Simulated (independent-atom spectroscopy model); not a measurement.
Calculated for a thin film: kinematic factor at the mean atomic weight, Rutherford cross section in the laboratory frame with L'Ecuyer screening, area = atoms × cross section. Energy loss, isotope splitting and nuclear resonances are left out, resolution is ideal, and atoms about as light as the ion give no peak. Conditions: 2 MeV ⁴He ions, scattering angle 160°.

Task: Which composition gives this spectrum?

```
energy (keV)  relative intensity
        1720                42.2
        1747               100.0
        1786                65.2
```

In this model the signal per atom, relative to the largest, is 0.647 for the peak at 1720, 0.766 for the peak at 1747, 1.00 for the peak at 1786.

A. BaIn₂Rh
B. Ba₂In₂Rh
C. Ba₂In₄Rh
D. Ba₂In₄Rh₃

Result: A. Assignments: 1720 Rh, 1747 In, 1786 Ba. Intensity over signal per atom gives Rh 42.2/0.647 ≈ 65, In 100.0/0.766 ≈ 130, Ba 65.2/1.00 ≈ 65, in the ratio 1 : 2 : 1.
